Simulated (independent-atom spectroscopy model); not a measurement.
Calculated for a thin film: kinematic factor at the mean atomic weight, Rutherford cross section in the laboratory frame with L'Ecuyer screening, area = atoms × cross section. Energy loss, isotope splitting and nuclear resonances are left out, resolution is ideal, and atoms about as light as the ion give no peak. Conditions: 1.5 MeV ⁴He ions, scattering angle 170°.

**Question.** Which composition gives this spectrum?

| energy (keV) | relative intensity |
| --- | --- |
| 1306 | 58.7 |
| 1390 | 100.0 |

In this model the signal per atom, relative to the largest, is 0.352 for the peak at 1306, 1.00 for the peak at 1390.

A. In₃Bi
B. In₅Bi₃
C. InBi₃
D. In₄Bi

**Answer.** B. Assignments: 1306 In, 1390 Bi. Intensity over signal per atom gives In 58.7/0.352 ≈ 170, Bi 100.0/1.00 ≈ 100, in the ratio 5 : 3.
